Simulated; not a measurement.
RbCl:
```
RbCl
1.0
    0.00000     3.30741     3.30741
    3.30741     0.00000     3.30741
    3.30741     3.30741     0.00000
Rb Cl
1 1
Direct
  0.00000   0.00000   0.00000
  0.50000   0.50000   0.50000
```

Relaxed with r²SCAN. Special points in fractions of this cell's reciprocal vectors: Γ (0.000, 0.000, 0.000); X (0.500, 0.000, 0.500); U (0.625, 0.250, 0.625); K (0.375, 0.375, 0.750); L (0.500, 0.500, 0.500); W (0.500, 0.250, 0.750).

**Question.** List the band energies nearest the valence-band maximum at these points for r²SCAN with spin–orbit coupling (plane waves, PAW).

**Answer.** In eV from the valence-band maximum; about four levels below and three above (degenerate sets whole), none deeper than 8.9 eV; points with the same levels are listed once.

```tsv
k	below	above
Γ	0.00 0.00 0.00 0.00	5.51 5.51 8.54 8.54 8.54 8.54
X	-0.19 -0.19 -0.10 -0.10	6.63 6.63 8.79 8.79
U	-0.33 -0.33 -0.24 -0.24	7.37 7.37 9.12 9.12
L	-0.39 -0.39 -0.33 -0.33	8.12 8.12 8.44 8.44
W	-0.29 -0.29 -0.27 -0.27	8.09 8.09 8.09 8.09
```

Space group Fm-3m (rock salt). Symmetry was held in the r²SCAN relaxation; phonons on a q-mesh show no instability.

Potentials: the later of the program's two PAW sets.
